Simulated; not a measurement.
## Zn started on an Al site next to Zn started on an Al site in wurtzite AlN, 96 atoms, charge 0

Method: DFT, r2SCAN, PAW, plane waves.

Input:

```yaml
crystal:
  lattice:
    - [9.341448, 0.000000, 0.000000]
    - [0.000000, 10.786575, 0.000000]
    - [0.000000, 0.000000, 9.967057]
  atoms:
    - { symbol: Al, position: [0.165564, 0.081470, 0.249256] }
    - { symbol: Al, position: [0.165378, 0.082009, 0.749153] }
    - { symbol: Al, position: [0.999995, 0.332240, 0.249260] }
    - { symbol: Al, position: [0.998932, 0.332681, 0.748348] }
    - { symbol: Al, position: [0.500541, 0.081719, 0.249289] }
    - { symbol: Al, position: [0.499888, 0.082189, 0.748919] }
    - { symbol: Al, position: [0.331226, 0.331241, 0.748538] }
    - { symbol: Al, position: [0.167481, 0.584544, 0.248654] }
    - { symbol: Al, position: [0.166763, 0.583617, 0.748109] }
    - { symbol: Al, position: [0.999519, 0.833001, 0.248503] }
    - { symbol: Al, position: [0.999632, 0.832570, 0.748745] }
    - { symbol: Al, position: [0.833130, 0.083191, 0.248716] }
    - { symbol: Al, position: [0.833147, 0.082622, 0.748801] }
    - { symbol: Al, position: [0.666434, 0.332496, 0.247605] }
    - { symbol: Al, position: [0.667321, 0.331828, 0.748194] }
    - { symbol: Al, position: [0.501818, 0.585291, 0.247781] }
    - { symbol: Al, position: [0.499828, 0.584864, 0.747424] }
    - { symbol: Al, position: [0.333467, 0.833376, 0.248422] }
    - { symbol: Al, position: [0.333053, 0.833249, 0.748544] }
    - { symbol: Al, position: [0.833770, 0.583006, 0.247952] }
    - { symbol: Al, position: [0.833093, 0.582977, 0.748194] }
    - { symbol: Al, position: [0.667838, 0.833315, 0.248715] }
    - { symbol: Al, position: [0.666813, 0.833117, 0.748356] }
    - { symbol: Al, position: [0.999542, 0.166314, 0.498864] }
    - { symbol: Al, position: [0.999699, 0.166357, 0.998842] }
    - { symbol: Al, position: [0.332117, 0.161099, 0.500242] }
    - { symbol: Al, position: [0.332711, 0.165942, 0.999020] }
    - { symbol: Al, position: [0.164045, 0.418186, 0.499554] }
    - { symbol: Al, position: [0.166250, 0.416891, 0.997688] }
    - { symbol: Al, position: [0.999649, 0.666427, 0.498299] }
    - { symbol: Al, position: [0.000105, 0.666319, 0.998344] }
    - { symbol: Al, position: [0.666240, 0.165245, 0.498869] }
    - { symbol: Al, position: [0.666314, 0.165954, 0.998389] }
    - { symbol: Al, position: [0.500020, 0.417475, 0.995899] }
    - { symbol: Al, position: [0.333640, 0.667454, 0.497961] }
    - { symbol: Al, position: [0.333299, 0.666895, 0.997821] }
    - { symbol: Al, position: [0.165556, 0.915347, 0.498937] }
    - { symbol: Al, position: [0.166355, 0.916146, 0.998760] }
    - { symbol: Al, position: [0.832771, 0.417054, 0.498375] }
    - { symbol: Al, position: [0.833278, 0.416516, 0.998136] }
    - { symbol: Al, position: [0.667354, 0.667731, 0.497859] }
    - { symbol: Al, position: [0.667260, 0.666912, 0.997833] }
    - { symbol: Al, position: [0.500294, 0.915241, 0.498468] }
    - { symbol: Al, position: [0.500076, 0.916162, 0.998772] }
    - { symbol: Al, position: [0.833804, 0.916535, 0.498896] }
    - { symbol: Al, position: [0.833372, 0.916410, 0.998472] }
    - { symbol: Zn, position: [0.336392, 0.333247, 0.247762], spin: 0.222 }
    - { symbol: Zn, position: [0.499600, 0.419298, 0.497480], spin: 0.222 }
    - { symbol: N, position: [0.999844, 0.166133, 0.189800] }
    - { symbol: N, position: [0.999536, 0.166169, 0.689652] }
    - { symbol: N, position: [0.332807, 0.157216, 0.188426], spin: 0.222 }
    - { symbol: N, position: [0.332493, 0.164337, 0.690954] }
    - { symbol: N, position: [0.159240, 0.421004, 0.186942], spin: 0.222 }
    - { symbol: N, position: [0.165631, 0.416478, 0.690221] }
    - { symbol: N, position: [0.000025, 0.666827, 0.189145] }
    - { symbol: N, position: [0.999737, 0.666148, 0.689088] }
    - { symbol: N, position: [0.666304, 0.165583, 0.188995] }
    - { symbol: N, position: [0.666370, 0.165522, 0.689708] }
    - { symbol: N, position: [0.508178, 0.422237, 0.184568], spin: 0.222 }
    - { symbol: N, position: [0.498624, 0.415823, 0.700013], spin: 0.222 }
    - { symbol: N, position: [0.333516, 0.667138, 0.188431] }
    - { symbol: N, position: [0.332872, 0.666962, 0.688822] }
    - { symbol: N, position: [0.165819, 0.915063, 0.189314] }
    - { symbol: N, position: [0.165978, 0.915772, 0.689725] }
    - { symbol: N, position: [0.834121, 0.416315, 0.188878] }
    - { symbol: N, position: [0.832886, 0.416326, 0.689146] }
    - { symbol: N, position: [0.669084, 0.668027, 0.188109] }
    - { symbol: N, position: [0.667202, 0.666721, 0.688930] }
    - { symbol: N, position: [0.500931, 0.915208, 0.189520] }
    - { symbol: N, position: [0.499926, 0.915840, 0.689409] }
    - { symbol: N, position: [0.833791, 0.916920, 0.189248] }
    - { symbol: N, position: [0.833526, 0.916306, 0.689643] }
    - { symbol: N, position: [0.164661, 0.081167, 0.439965] }
    - { symbol: N, position: [0.165660, 0.082686, 0.939551] }
    - { symbol: N, position: [0.999935, 0.332999, 0.439851] }
    - { symbol: N, position: [0.999718, 0.332765, 0.938852] }
    - { symbol: N, position: [0.500037, 0.081754, 0.440126] }
    - { symbol: N, position: [0.499917, 0.082788, 0.939482] }
    - { symbol: N, position: [0.326445, 0.326629, 0.447672], spin: 0.222 }
    - { symbol: N, position: [0.332403, 0.332503, 0.939858] }
    - { symbol: N, position: [0.166864, 0.583651, 0.439575] }
    - { symbol: N, position: [0.166860, 0.583572, 0.938493] }
    - { symbol: N, position: [0.999475, 0.832554, 0.439341] }
    - { symbol: N, position: [0.999742, 0.832844, 0.939369] }
    - { symbol: N, position: [0.833718, 0.082563, 0.439579] }
    - { symbol: N, position: [0.833236, 0.083002, 0.939488] }
    - { symbol: N, position: [0.674332, 0.328311, 0.436355], spin: 0.222 }
    - { symbol: N, position: [0.667362, 0.332394, 0.939123] }
    - { symbol: N, position: [0.500878, 0.592464, 0.436215], spin: 0.222 }
    - { symbol: N, position: [0.500108, 0.584684, 0.938093] }
    - { symbol: N, position: [0.332367, 0.834227, 0.439286] }
    - { symbol: N, position: [0.333177, 0.833576, 0.939276] }
    - { symbol: N, position: [0.833605, 0.583165, 0.438939] }
    - { symbol: N, position: [0.833569, 0.582932, 0.938926] }
    - { symbol: N, position: [0.668051, 0.834430, 0.439440] }
    - { symbol: N, position: [0.666847, 0.833497, 0.938970] }
  symmetry: { detect: false }
kpoints:
  mp_grid: { grid: [1, 1, 1], shift: [0.25, 0.25, 0.25] }
hamiltonian:
  xc: r2scan
magnetization:
  spin_polarized: true
scf:
  occupations: { method: fermi_dirac, width: 0.01 }
output:
  forces: true
  eigenvalues: true
  populations: true
  eigenstates: { kpoints: [[0.25, 0.25, 0.25]], e_range: [-6.0, 6.0], localisation: true }
```

Started with:

```sh
dft run in.yaml --threads 2 --pin off --max-ram 30400MiB --runs-dir r --events-out ev --progress --plain --backend cuda --devices 0, --max-vram 18GiB
```

The program printed, less machine lines and repeats, with […] for rows cut from tables:

```
Pseudopotentials: kind: paw
Functional definition: r2SCAN
  parameter k0 = 0.174
  parameter k1 = 0.065
  parameter a1 = 4.9479
  exchange = r2scan_x(k0 = k0, k1 = k1, a1 = a1)
  correlation = r2scan_c
Crystal: 96 atoms, lattice volume = 1004.303 Å³
Basis set: ecut = 500 eV, 25509 PW (Γ), exchange–correlation on 288×320×300 points (64 copies of the dense FFT grid, shifted against one another)
Bands: 298, of which v1, the nominal top of the filled ones, is band 201 counted from 1 (200 counted from 0)
Symmetry: 1 space group operations
k-points: 1
Non-local potential: Al, projectors of the file, l = 0: 2, l = 1: 2, l = 2: 1
Non-local potential: Zn, projectors of the file, l = 0: 2, l = 1: 2, l = 2: 3, l = 3: 1
Non-local potential: N, projectors of the file, l = 0: 2, l = 1: 2, l = 2: 1
PAW form: soft (Blöchl's): semilocal exchange-correlation on the pseudo side does not see the compensation charge
PAW frozen core: Al, regenerated for the run's functional (the file was generated under x = pbe(κ = 0.804, μ = 0.2195149727645171), c = pbe(β = 0.06672455060314922))
PAW frozen core: Zn, regenerated for the run's functional (the file was generated under x = pbe(κ = 0.804, μ = 0.2195149727645171), c = pbe(β = 0.06672455060314922))
PAW frozen core: N, regenerated for the run's functional (the file was generated under x = pbe(κ = 0.804, μ = 0.2195149727645171), c = pbe(β = 0.06672455060314922))
PAW one-centre angular grid: Al, 302 points (default); XC on 160 Gauss nodes
PAW one-centre angular grid: Zn, 590 points (default); XC on 261 of its mesh's 2673 points in the sphere
PAW one-centre angular grid: N, 302 points (default); XC on 160 Gauss nodes
Initial density: superposition of atomic densities (chi_scale 0.1, normalization cell, long waves kept (reshape's long-wave potential 0.50 eV rms))
Starting moments: Σ|m| = 1.998 μB on 9 of 96 sites
Initial wavefunctions: pseudopotential atomic-orbital guess
Functional: x = r2scan, c = r2scan; τ floored in thin density (d = 2e-4 eV/Å³)
SCF iter   1: F=—  HF=-50174.676706 eV  |F-HF|=—  |Δ(HF+E_count)|=         —  Δρ=6.74e-2 (↑6.53e-2 ↓6.74e-2)  dr2=2.17e2  dr2_τ=6.47e0  dr2_m=2.54e-1  M=1.203 μB ∫|m|=1.404 μB  β_m=0.30  ethr=3.10e-3  ⟨swp⟩=6.0  Hψ=2349  notcnv=0  defer=153
preconditioner: auto → Kerker (q_TF=auto, 2.342 Å⁻¹)  [metal: Δε(μ)=0.008 eV  Ē_g=15.191 eV  σ=0.010 eV  W_gap=0.21  n_scr=224 (ndim 8)  ℏωp=23.5 eV  f_vac=0.000  D(μ)=48.56/eV (n_scr^D=434)]
spin=Collinear: Kerker preconditioning applied to the charge; magnetization (m = ρ↑ − ρ↓) channel mixes plain (no charge-response kernel on spin).
SCF iter   2: F=—  HF=-50138.636634 eV  |F-HF|=—  |Δ(HF+E_count)|=    3.60e1  Δρ=4.01e-2 (↑3.96e-2 ↓4.01e-2)  dr2=8.30e1  dr2_τ=4.12e-1  dr2_m=1.19e-1  M=1.662 μB ∫|m|=1.803 μB  β_m=0.30  ethr=3.10e-3  ⟨swp⟩=3.0  Hψ=1102  notcnv=0  defer=182  κ⁻¹=1.0e0(r=1)
preconditioner: auto → Resta (q_TF=auto, 2.342 Å⁻¹)  ε∞=3.6  [insulator: Δε(μ)=0.025 eV  Ē_g=14.710 eV  σ=0.010 eV  W_gap=0.54  n_scr=224 (ndim 8)  ℏωp=23.5 eV  f_vac=0.000  D(μ)=45.75/eV (n_scr^D=404)  ε∞_Penn≈3.6]
spin=Collinear: Resta preconditioning applied to the charge; magnetization (m = ρ↑ − ρ↓) channel mixes plain (no charge-response kernel on spin).
SCF iter   3: F=—  HF=-50124.876163 eV  |F-HF|=—  |Δ(HF+E_count)|=    1.38e1  Δρ=1.84e-2 (↑1.79e-2 ↓1.84e-2)  dr2=7.39e0  dr2_τ=5.34e-1  dr2_m=6.57e-2  M=1.989 μB ∫|m|=2.103 μB  β_m=0.30  ethr=3.10e-3  ⟨swp⟩=3.0  Hψ=1115  notcnv=0  defer=179  κ⁻¹=9.4e-3(r=2)
SCF iter   4: F=—  HF=-50127.845590 eV  |F-HF|=—  |Δ(HF+E_count)|=    2.97e0  Δρ=8.11e-3 (↑7.80e-3 ↓8.11e-3)  dr2=1.52e0  dr2_τ=2.36e-2  dr2_m=3.46e-2  M=1.999 μB ∫|m|=2.109 μB  β_m=0.30  ethr=1.84e-3  ⟨swp⟩=2.0  Hψ=1007  notcnv=0  defer=179  κ⁻¹=4.9e-3(r=3)
SCF iter   5: F=—  HF=-50128.127843 eV  |F-HF|=—  |Δ(HF+E_count)|=   2.82e-1  Δρ=3.19e-3 (↑2.94e-3 ↓3.19e-3)  dr2=1.61e-1  dr2_τ=3.58e-3  dr2_m=3.49e-2  M=2.000 μB ∫|m|=2.142 μB  β_m=0.30  ethr=3.77e-4  ⟨swp⟩=3.5  Hψ=589  notcnv=0  defer=179  κ⁻¹=1.8e-3(r=4)
SCF iter   6: F=—  HF=-50128.177473 eV  |F-HF|=—  |Δ(HF+E_count)|=   4.96e-2  Δρ=2.25e-3 (↑2.10e-3 ↓2.25e-3)  dr2=7.01e-2  dr2_τ=1.12e-3  dr2_m=2.30e-2  M=2.000 μB ∫|m|=2.152 μB  β_m=0.30  ethr=4.00e-5  ⟨swp⟩=3.5  Hψ=863  notcnv=0  defer=177  κ⁻¹=5.6e-4(r=5)
SCF iter   7: F=—  HF=-50128.189195 eV  |F-HF|=—  |Δ(HF+E_count)|=   1.17e-2  Δρ=1.79e-3 (↑1.57e-3 ↓1.79e-3)  dr2=3.85e-2  dr2_τ=5.12e-4  dr2_m=1.51e-2  M=2.000 μB ∫|m|=2.166 μB  β_m=0.30  ethr=1.74e-5  ⟨swp⟩=2.5  Hψ=442  notcnv=0  defer=177  κ⁻¹=1.1e-4(r=6)
[…]
Mixer restart at iter 9: flushing history
spin-set hold released at iteration 9 (site moments contracting): the magnetisation degrees of freedom join the quasi-Newton model from the next iteration; the mixer history was flushed
[…]
SCF iter  16: F=—  HF=-50128.207880 eV  |F-HF|=—  |Δ(HF+E_count)|=   2.95e-7  Δρ=1.95e-5 (↑1.07e-5 ↓1.95e-5)  dr2=8.92e-6  dr2_τ=1.13e-7  dr2_m=5.50e-7  M=2.000 μB ∫|m|=2.225 μB  β_m=1.20  ethr=4.91e-9  ⟨swp⟩=2.0  Hψ=775  notcnv=0  defer=177  κ⁻¹=2.6e-4(r=7)
SCF iter  17: F=—  HF=-50128.207880 eV  |F-HF|=—  |Δ(HF+E_count)|=   1.78e-7  Δρ=1.07e-5 (↑8.46e-6 ↓1.07e-5)  dr2=2.27e-6  dr2_τ=4.34e-8  dr2_m=1.97e-7  M=2.000 μB ∫|m|=2.225 μB  β_m=1.20  ethr=2.22e-9  ⟨swp⟩=2.0  Hψ=609  notcnv=0  defer=177  κ⁻¹=2.0e-4(r=8)
SCF iter  18: F=—  HF=-50128.207881 eV  |F-HF|=—  |Δ(HF+E_count)|=   6.09e-7  Δρ=6.92e-6 (↑5.46e-6 ↓6.92e-6)  dr2=1.01e-6  dr2_τ=1.39e-8  dr2_m=5.36e-8  M=2.000 μB ∫|m|=2.225 μB  β_m=1.20  ethr=5.64e-10  ⟨swp⟩=2.5  Hψ=794  notcnv=0  defer=177  κ⁻¹=2.1e-4(r=8)
SCF iter  19: F=—  HF=-50128.207881 eV  |F-HF|=—  |Δ(HF+E_count)|=   4.63e-7  Δρ=3.69e-6 (↑3.08e-6 ↓3.69e-6)  dr2=2.32e-7  dr2_τ=3.08e-9  dr2_m=6.47e-9  M=2.000 μB ∫|m|=2.225 μB  β_m=1.20  ethr=2.52e-10  ⟨swp⟩=2.0  Hψ=767  notcnv=0  defer=177  κ⁻¹=8.0e-5(r=8)
SCF iter  20: F=—  HF=-50128.207881 eV  |F-HF|=—  |Δ(HF+E_count)|=   3.51e-7  Δρ=1.76e-6 (↑1.50e-6 ↓1.76e-6)  dr2=6.60e-8  dr2_τ=9.63e-10  dr2_m=3.90e-9  M=2.000 μB ∫|m|=2.225 μB  β_m=1.20  ethr=2.49e-11  ⟨swp⟩=19.0  Hψ=3864  notcnv=0  κ⁻¹=1.6e-4(r=8)
SCF iter  21: F=-50128.207882 eV  HF=-50128.207882 eV  |F-HF|=3.54e-9  |Δ(HF+E_count)|=   5.27e-8  Δρ=9.07e-7 (↑7.38e-7 ↓9.07e-7)  dr2=1.63e-8  dr2_τ=1.50e-10  dr2_m=6.33e-10  M=2.000 μB ∫|m|=2.225 μB  ethr=1.64e-11  ⟨swp⟩=3.0  Hψ=1389  notcnv=0
SCF 1 converged in 21 iterations: F = -50128.207882 eV  dr2 = 1.63e-8
  greatest PAW one-centre occupation: 0.987 electrons in one spin orbital (limit 2), on the Zn atom at site 46 (counted from 0), in its partial waves of l = 2
this state was not tested for a lower state beside it, because the mixer in use, unlike msr1, does not test its closes by its own steps (another_mixer; see scf.mixing.algorithm and scf.lower_state_search)
NSCF: frozen V_eff on 1 k-points
SCF converged after 21 iterations
Magnetization: 2.0000 μB (202.0000 up, 200.0000 down)
Absolute magnetization: 2.2381 μB (∫|ρ↑−ρ↓|, with the PAW one-centre terms)
Spin contamination: 0.0091 ħ² per cell (⟨S²⟩ above its minimum at these occupations)
Per-site moments (μB) at R_I (Å): [(-0.00019626200268460208, 0.7690558643053063), (0.00013859241026053365, 0.7785346426028089), (9.773845162739449e-5, 0.7734147894765031), (0.000177964314772467, 0.7791957153247818), (0.00018032367014742348, 0.7702021720782861), (0.00031305034474346136, 0.7787562610973933), (-0.000729572543407893, 0.7729927834700077), (-0.0002152345346803483, 0.7712848947828609), (
Free energy (F): -50128.207882 eV
Harris-Foulkes:  -50128.207882 eV  (|F-HF|=3.54e-9)
Internal energy: -50128.207421 eV  (E = F + TS)
E sigma→0 (E₀):  -50128.207651 eV
Entropy (-TS):   -0.000460 eV (-0.005 meV/atom)
Fermi energy:    7.095540 eV
--- Per-component energies (eV) ---
  E_band       = 594.250270
  E_kinetic    = 7907.264021
  E_local      = -15484.794140  (includes V_loc(G=0)·N_el)
  E_nonlocal   = 3821.248848
  E_hartree    = 5865.982104
  E_xc         = -4915.095471
  E_vxc        = -5759.018346  (∫ρ·V_xc dr)
  E_paw        = -31665.820925  (= ΣΔE_a)
  E_vpaw       = -1932.714809  (= ΣTr[D̂ρ^β])
  E_aug_tail   = 0.000808  (compensation charges beyond the density's cutoff)
  E_vtau       = 310.294154  (kinetic-family band-sum trace: ∫τ·v_τ [+ j·A + Jᵃ·Aᵃ] dr)
  E_ewald      = -15652.443358
  E_core_change = -4.549308  (= ΣΔE_core)
  E_smearing   = -0.000460  (= −TS)
  E_closure    = 0.000000  (closes the sum)
  Σ components = -50128.207882   (vs F -50128.207882, Δ=0.00e0)
--- Forces (eV/Å), atoms counted from 1 ---
  atom   1  Al     0.00958527    -0.03154387    -0.01046165
  atom   2  Al    -0.00107623    -0.00262609     0.02861475
  atom   3  Al    -0.04949173    -0.04115469     0.02612006
  atom   4  Al     0.00980884    -0.00343143     0.01528608
  atom   5  Al    -0.00665240    -0.02443278     0.00558869
  atom   6  Al     0.00047044    -0.00327626     0.02201013
  atom   7  Al    -0.00379347     0.00656162     0.05904414
  atom   8  Al     0.01344187     0.06847368     0.01970196
  atom   9  Al    -0.00391656    -0.00213115     0.02078473
  atom  10  Al     0.01057575     0.00899278     0.00613312
  atom  11  Al    -0.00173237     0.00059480     0.01429951
  atom  12  Al     0.00096668    -0.01480492     0.00906455
  atom  13  Al     0.00538768    -0.00147134     0.01436541
  atom  14  Al     0.00625517    -0.01434440    -0.02365556
  atom  15  Al     0.00679164    -0.00698873     0.05422719
  atom  16  Al     0.00066163     0.03654773     0.04465803
  atom  17  Al    -0.00331895     0.03299639     0.03196050
  atom  18  Al    -0.00866905    -0.01286669     0.01121393
  atom  19  Al     0.00063145    -0.00562101     0.01260257
  atom  20  Al    -0.02111490     0.02326884     0.01588854
  atom  21  Al    -0.00309581     0.00639517     0.01452430
  atom  22  Al    -0.00352444    -0.00347813     0.00917767
  atom  23  Al    -0.00167410    -0.00503904     0.01408650
  atom  24  Al    -0.00399248    -0.01597853     0.01570868
  atom  25  Al     0.00315649    -0.00995820     0.00048713
  atom  26  Al    -0.00324936    -0.09610817     0.05038418
  atom  27  Al    -0.00741577    -0.02016869    -0.00201878
  atom  28  Al    -0.08758882     0.03311493     0.08489601
  atom  29  Al     0.00146267     0.00232096    -0.05604305
  atom  30  Al    -0.00338682     0.01019239     0.01769668
  atom  31  Al    -0.00200856     0.00648038    -0.00164806
  atom  32  Al     0.01112204    -0.04131158     0.02428800
  atom  33  Al     0.00306369     0.00437464     0.00653088
  atom  34  Al     0.02501853     0.00475083     0.02593992
  atom  35  Al     0.04748173     0.01600032    -0.00739229
  atom  36  Al     0.00490475     0.00572013     0.02410479
  atom  37  Al     0.00669241    -0.00575382     0.00489825
  atom  38  Al    -0.00329983    -0.00179606     0.01281829
  atom  39  Al     0.03550248     0.01453386     0.02741868
  atom  40  Al    -0.00598321    -0.00448675    -0.01141994
  atom  41  Al    -0.04049926     0.00078048    -0.00572075
  atom  42  Al    -0.00364856     0.00144895     0.01999423
  atom  43  Al     0.00353872    -0.00016431     0.00869669
  atom  44  Al     0.00294343     0.00109706     0.00901339
  atom  45  Al    -0.01401529    -0.00795574     0.00157447
  atom  46  Al    -0.00072270     0.00012902     0.01050593
  atom  47  Zn     0.07490502    -0.00077386    -0.08305589
  atom  48  Zn     0.06207286     0.08950936    -0.02223407
  atom  49  N      0.00673529     0.02411340    -0.00649352
  atom  50  N     -0.00274039     0.00870073    -0.01738397
  atom  51  N     -0.02413511    -0.08407315    -0.01006818
  atom  52  N      0.00270092     0.02493185    -0.04880902
  atom  53  N     -0.10869209     0.04512361    -0.03826921
  atom  54  N      0.01425447    -0.00682621    -0.04394641
  atom  55  N      0.00693956    -0.02444768    -0.00681789
  atom  56  N      0.00290446    -0.00291868    -0.01224663
  atom  57  N      0.00473081     0.01825833     0.00242132
  atom  58  N     -0.00521353     0.01628872    -0.02556813
  atom  59  N      0.08393420     0.05973898    -0.01982901
  atom  60  N     -0.01893356    -0.06492636     0.05137034
  atom  61  N     -0.01534750    -0.01493016    -0.02756479
  atom  62  N      0.00276892    -0.00996990    -0.00951821
  atom  63  N     -0.00629199     0.01135226    -0.00206767
  atom  64  N      0.00103009     0.00574869    -0.01607661
  atom  65  N      0.02763038     0.00348297    -0.00174713
  atom  66  N     -0.01254872    -0.00721397    -0.02373640
  atom  67  N      0.00614277    -0.00421408    -0.01577458
  atom  68  N     -0.00369876    -0.00749993    -0.00731061
  atom  69  N      0.00028364     0.01807305    -0.00841836
  atom  70  N      0.00152545     0.00656494    -0.01215212
  atom  71  N      0.00084017     0.00031379    -0.00805419
  atom  72  N      0.00167996     0.00255367    -0.01098457
  atom  73  N      0.02381005     0.03340480    -0.00495275
  atom  74  N      0.00609270     0.00724192    -0.01456303
  atom  75  N      0.01181703     0.00747255    -0.02921901
  atom  76  N     -0.00045372     0.01625891     0.01128488
  atom  77  N     -0.00961696     0.03053991    -0.01250405
  atom  78  N     -0.00693588     0.00202668    -0.00758314
  atom  79  N     -0.14442982    -0.07098400     0.07287778
  atom  80  N     -0.01076072     0.00748494     0.03216344
  atom  81  N      0.00072880    -0.03974400    -0.02248015
  atom  82  N     -0.01127229    -0.01300150     0.00071949
  atom  83  N      0.00337903     0.00056590    -0.00352850
  atom  84  N      0.00108353    -0.00238936    -0.01357280
  atom  85  N     -0.00583363     0.01428564    -0.01036996
  atom  86  N     -0.00084221     0.00134475    -0.00917093
  atom  87  N      0.11549193    -0.07335091    -0.05237831
  atom  88  N      0.00083312     0.00928939    -0.01538037
  atom  89  N     -0.00798883     0.09951553    -0.07653446
  atom  90  N     -0.00112847    -0.01443299    -0.03045064
  atom  91  N     -0.00519545     0.00152430    -0.00355339
  atom  92  N     -0.00260847    -0.00388409    -0.01616695
  atom  93  N      0.00387109    -0.01699513    -0.01297697
  atom  94  N      0.00500450    -0.00753364    -0.00643671
  atom  95  N      0.00434790    -0.00112427    -0.00436396
  atom  96  N      0.00118591    -0.00248483    -0.01441676
  max |Σ_I F_I| component: 8.06e-3 eV/Å
--- Band table (eV) ---
  k-point 0 ↑: bands = ["-8.8752", "-8.5103", "-8.4462", "-8.3646", "-8.1081", "-8.0461", "-7.9771", "-7.8631", "-7.7312", "-7.6592", "-7.5918", "-7.5360", "-7.4868", "-7.4139", "-7.3819", "-7.3214", "-7.2576", "-7.2283", "-7.1899", "-7.1338", "-7.0992", "-7.0530", "-7.0224", "-6.9805", "-6.9528", "-6.9137", "-6.9036", "-6.8661", "-6.8311", "-6.7948", "-6.7872", "-6.7494", "-6.7382", "-6.7189", "- …
  k-point 0 ↓: bands = ["-8.8317", "-8.4656", "-8.3948", "-8.3102", "-8.0537", "-7.9970", "-7.8962", "-7.8080", "-7.6390", "-7.6153", "-7.5217", "-7.4766", "-7.4149", "-7.3617", "-7.3173", "-7.2426", "-7.2068", "-7.1465", "-7.1288", "-7.0454", "-7.0283", "-6.9997", "-6.9510", "-6.9251", "-6.9059", "-6.8584", "-6.8167", "-6.7981", "-6.7651", "-6.7487", "-6.7172", "-6.6994", "-6.6819", "-6.6530", "- …
--- Löwdin populations: 96 sites ---
  site symbol       q [e]    m [muB]
     0     Al      1.8645    -0.0057
     1     Al      1.8504    -0.0006
[…]
    94      N      6.0841     0.0014
    95      N      6.0798     0.0015
  spilling = 0.008847 (of n_electrons = 402.000000)
```

Total energies depend on the potentials used, so only differences within one code and one set of settings carry meaning.

The atoms are those of an earlier PBEsol relaxation. One k point and one spin start were run, so the state needn't be the lowest, and an added charge can sit in a band of the host.

Time: 42 s of wall time on one NVIDIA H100 with 2 processor threads, on a host shared with other runs; peak host memory 2.7 GiB.
